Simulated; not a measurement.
Input file for the unnamed code:

Unnamed-code input:
```yaml
crystal:
  lattice:
    - [3.9307456309, 0.0, 0.0]
    - [-1.9653728155, 3.4041255722, 0.0]
    - [0.0, 0.0, 10.1748447623]
  atoms:
    - { symbol: Ni, position: [0.3333333333, 0.6666666667, 0.1243047422] }
    - { symbol: Ni, position: [0.6666666667, 0.3333333333, 0.6243047422] }
    - { symbol: Ni, position: [0.6666666667, 0.3333333333, 0.8756952578] }
    - { symbol: Ni, position: [0.3333333333, 0.6666666667, 0.3756952578] }
    - { symbol: Sb, position: [0.0, 0.0, 0.0] }
    - { symbol: Sb, position: [0.0, 0.0, 0.5] }
    - { symbol: Sb, position: [0.3333333333, 0.6666666667, 0.75] }
    - { symbol: Sb, position: [0.6666666667, 0.3333333333, 0.25] }
kpoints:
  mp_grid: { grid: [12, 12, 4] }
basis: { xc_grid: 2 }
hamiltonian:
  xc: pbesol
  pseudopotentials: { kind: paw }
scf:
  occupations: { method: gaussian, width: 0.05 }
relax:
  f_tol: 0.002
  max_steps: 60
  cell: { stress_tol: 0.015 }
output: { eigenvalues: true }
```

Output (shortened):

```
Relaxation: its limit of steps is 60 (relax.max_steps)
Pseudopotentials: kind: paw
Pseudopotential: Ni, paw, valence charge 18
Pseudopotential: Sb, paw, valence charge 15
Functional definition: PBEsol
Crystal: 8 atoms, lattice volume = 136.147 Å³
Basis set: ecut = 420 eV, 2723 PW (Γ), exchange–correlation on 54×54×144 points (8 copies of the dense FFT grid, shifted against one another)
Bands: 80, of which v1, the nominal top of the filled ones, is band 66 counted from 1 (65 counted from 0)
Symmetry: 24 space group operations
Space group: P63/mmc (ITA 194), of the structure as read, at distance tolerance 5.1e-5 Å
k-points: 57 of 576
PAW frozen core: Ni, regenerated for the run's functional, and the local potential with it
PAW frozen core: Sb, regenerated for the run's functional, and the local potential with it
Initial wavefunctions: pseudopotential atomic-orbital guess
Eigensolver: davidson
Functional: x = pbesol(κ = 0.804, μ = 0.12345679012345678), c = pbesol(β = 0.046)
all-band conjugate gradients solve this SCF's bands
SCF 1 converged in 8 iterations: F = -48853.230444 eV  dr2 = 4.63e-8
relax step   1: F+E_penalty+E_count = -48853.23044387 eV  Δ(F+E_penalty+E_count) = +0.000e0 eV  max|allowed force component| = 7.447e-2 eV/Å  Δτ_max = 0.0000 Å  P = +0.174 GPa  Ω = 136.147 Å³  (8 SCF iters, dr2 threshold 1.00e-7 eV, accepted)
density extrapolation: transplant  |δρ|_rms = 3.775e-2 e/Å³  SAD shift = 9.512e-2 e/Å³
Crystal: 8 atoms, lattice volume = 136.782 Å³
Basis set: ecut = 420 eV, 2735 PW (Γ), exchange–correlation on 54×54×144 points (8 copies of the dense FFT grid, shifted against one another)
Initial density: handed on by an earlier stage of this run
Initial wavefunctions: those handed on with the density
SCF 2 converged in 6 iterations: F = -48853.235506 eV  dr2 = 2.20e-7
relax step   2: F+E_penalty+E_count = -48853.23550593 eV  Δ(F+E_penalty+E_count) = -5.062e-3 eV  max|allowed force component| = 4.903e-2 eV/Å  Δτ_max = 0.0114 Å  P = -0.188 GPa  Ω = 136.782 Å³  energy of the carried Pulay correction = -2.529e-4 eV  (6 SCF …
density extrapolation: transplant  |δρ|_rms = 3.766e-2 e/Å³  SAD shift = 9.622e-2 e/Å³
Crystal: 8 atoms, lattice volume = 136.615 Å³
Basis set: ecut = 420 eV, 2747 PW (Γ), exchange–correlation on 54×54×144 points (8 copies of the dense FFT grid, shifted against one another)
SCF 3 converged in 6 iterations: F = -48853.237330 eV  dr2 = 1.50e-7
relax step   3: F+E_penalty+E_count = -48853.23733031 eV  Δ(F+E_penalty+E_count) = -1.824e-3 eV  max|allowed force component| = 1.041e-2 eV/Å  Δτ_max = 0.0115 Å  P = +0.181 GPa  Ω = 136.615 Å³  energy of the carried Pulay correction = -1.865e-4 eV  (6 SCF …
density extrapolation: transplant  |δρ|_rms = 3.765e-2 e/Å³  SAD shift = 1.435e-2 e/Å³
Crystal: 8 atoms, lattice volume = 136.897 Å³
Basis set: ecut = 420 eV, 2771 PW (Γ), exchange–correlation on 54×54×144 points (8 copies of the dense FFT grid, shifted against one another)
SCF 4 converged in 6 iterations: F = -48853.237369 eV  dr2 = 1.23e-8
relax step   4: F+E_penalty+E_count = -48853.23736883 eV  Δ(F+E_penalty+E_count) = -3.852e-5 eV  max|allowed force component| = 9.875e-4 eV/Å  Δτ_max = 0.0017 Å  P = -0.063 GPa  Ω = 136.897 Å³  energy of the carried Pulay correction = -2.984e-4 eV  (6 SCF …
density extrapolation: transplant  |δρ|_rms = 3.760e-2 e/Å³  SAD shift = 4.919e-3 e/Å³
Crystal: 8 atoms, lattice volume = 136.817 Å³
SCF 5 converged in 6 iterations: F = -48853.237418 eV  dr2 = 1.63e-9
relax step   5: F+E_penalty+E_count = -48853.23741790 eV  Δ(F+E_penalty+E_count) = -4.907e-5 eV  max|allowed force component| = 9.398e-5 eV/Å  Δτ_max = 0.0006 Å  P =  0.000 GPa  Ω = 136.817 Å³  energy of the carried Pulay correction = -2.667e-4 eV  (6 SCF …
Crystal: 8 atoms, lattice volume = 136.817 Å³
Initial wavefunctions: pseudopotential atomic-orbital guess (no wavefunctions were taken with the density)
SCF 6 converged in 11 iterations: F = -48853.237672 eV  dr2 = 8.61e-17
relax step   6: F+E_penalty+E_count = -48853.23767249 eV  Δ(F+E_penalty+E_count) = -2.546e-4 eV  max|allowed force component| = 9.016e-5 eV/Å  Δτ_max = 0.0000 Å  P = -0.002 GPa  Ω = 136.817 Å³  stress off target by 2.21e-3 GPa  SCF on the basis re-selected at …
SCF converged after 11 iterations
Stability not checked: this state was not tested for a lower state beside it, because too few of the mixer's solves of this state at the end of the SCF gave a …
Free energy (F): -48853.237672 eV
Harris-Foulkes:  -48853.237672 eV  (|F-HF|=1.46e-11)
Internal energy: -48853.232715 eV  (E = F + TS)
E sigma→0 (E₀):  -48853.235194 eV
Entropy (-TS):   -0.004958 eV (-0.620 meV/atom)
Fermi energy:    15.129023 eV
--- Per-component energies (eV) ---
  E_band       = -1726.076860
  E_kinetic    = 1981.602030
  E_local      = -21857.083131  (includes V_loc(G=0)·N_el)
  E_nonlocal   = 4032.295547
  E_hartree    = 9534.788615
  E_xc         = -891.294547
  E_vxc        = -828.711834  (∫ρ·V_xc dr)
  E_paw        = -24407.856134  (= ΣΔE_a)
  E_vpaw       = -4123.758546  (= ΣTr[D̂ρ^β])
  E_aug_tail   = 0.001844  (compensation charges beyond the density's cutoff)
  E_ewald      = -17247.803522
  E_core_change = 2.116583  (= ΣΔE_core)
  E_smearing   = -0.004958  (= −TS)
  E_closure    =  0.000000  (closes the sum)
  Σ components = -48853.237672   (vs F -48853.237672, Δ=0.00e0)
--- Forces (eV/Å), atoms counted from 1 ---
  atom   1  Ni     0.00000000     0.00000000    -0.00009016
  atom   2  Ni     0.00000000     0.00000000    -0.00009016
  atom   3  Ni     0.00000000     0.00000000     0.00009016
  atom   4  Ni     0.00000000     0.00000000     0.00009016
  atom   5  Sb     0.00000000     0.00000000     0.00000000
  atom   6  Sb     0.00000000     0.00000000     0.00000000
  atom   7  Sb     0.00000000     0.00000000     0.00000000
  atom   8  Sb     0.00000000     0.00000000     0.00000000
  max |Σ_I F_I| component: 1.85e-17 eV/Å
--- Stress (GPa, compression-positive) ---
       -0.002214       0.000000       0.000000
        0.000000      -0.002214       0.000000
        0.000000       0.000000      -0.001599
  P = ⅓ Tr σ = -0.0020 GPa (-0.020 kbar)
  The stress holds the Pulay correction. Without it, at fixed plane waves, as pw.x and ABINIT print it: P = -0.0648 GPa
  The stress includes an estimate of the error left by incomplete SCF convergence (largest component  0.0000 GPa; it does not cover the PAW one-centre terms).
--- Band table (eV; the first three rows and the last of 57) ---
  k-point 0: bands = ["-87.7302", "-87.7301", "-87.7261", "-87.7260", "-48.3258", "-48.3258", "-48.3253", "-48.3253", "-48.3215", "-48.3215", "-48.3209", "-48.3209", "-48.2737", "-48.2719", "-48.2273", "-48.2256", "-14.0410", "-14.0404", "-14.0396", …
  k-point 1: bands = ["-87.7302", "-87.7301", "-87.7260", "-87.7260", "-48.3257", "-48.3257", "-48.3253", "-48.3253", "-48.3214", "-48.3214", "-48.3210", "-48.3210", "-48.2734", "-48.2722", "-48.2270", "-48.2258", "-14.0409", "-14.0405", "-14.0386", …
  k-point 2: bands = ["-87.7302", "-87.7302", "-87.7260", "-87.7260", "-48.3256", "-48.3256", "-48.3256", "-48.3256", "-48.3212", "-48.3212", "-48.3212", "-48.3212", "-48.2728", "-48.2728", "-48.2264", "-48.2264", "-14.0407", "-14.0407", "-14.0362", …
  k-point 56: bands = ["-87.7301", "-87.7301", "-87.7260", "-87.7260", "-48.3259", "-48.3259", "-48.3259", "-48.3259", "-48.3215", "-48.3215", "-48.3215", "-48.3215", "-48.2726", "-48.2726", "-48.2264", "-48.2264", "-14.0438", "-14.0438", "-14.0376", …
  band table: 80 of 80 bands, residual norms ≤ 1.0e-3 eV
--- Relaxed structure (5 steps of the walk, 5 accepted, 1 SCFs on fresh bases) ---
  F+E_penalty+E_count = -48853.23767249 eV   max|allowed force component| = 9.016e-5 eV/Å   (the final SCF, on the basis selected at the relaxed cell)
to start a new deck from the relaxed geometry:
  cell:  # Å, volume = 136.8168 Å³
    - [3.9082857109649938, 2.8702527758772372e-11, 7.846775081179901e-19]
    - [-1.954142855507354, 3.384674710929059, -3.923387540639867e-19]
    - [2.03115962802979e-18, 0.0, 10.342753248814331]
  atoms:
    - { symbol: Ni, position: [0.33333333333333337, 0.6666666666666667, 0.1266706020311649] }
    - { symbol: Ni, position: [0.6666666666666665, 0.33333333333333337, 0.626670602031165] }
    - { symbol: Ni, position: [0.6666666666666665, 0.33333333333333337, 0.8733293979688354] }
    - { symbol: Ni, position: [0.33333333333333337, 0.6666666666666667, 0.3733293979688351] }
    - { symbol: Sb, position: [0.0, 0.0, 0.0] }
    - { symbol: Sb, position: [0.0, 0.0, 0.5] }
    - { symbol: Sb, position: [0.33333333333333337, 0.6666666666666667, 0.7499999999999999] }
    - { symbol: Sb, position: [0.6666666666666665, 0.33333333333333337, 0.25] }
```

Cost: around 4 core-minutes (rough) on shared cores.

Space group P6_3/mmc. A made-up cell: these elements were put on the sites of a structure type; the Crystallography Open Database files this formula in space group No. 194, but the cells were not matched. Whether it is the stable phase at ambient conditions was not checked. The PBEsol relaxation kept the symmetry of its start; whether a distortion lowers the energy is not shown. The run is not spin-polarised. Scalar-relativistic: spin–orbit coupling is off unless named, which matters more the heavier the elements.

Potentials: the later of the program's two PAW sets.

The unnamed code is a plane-wave DFT program.
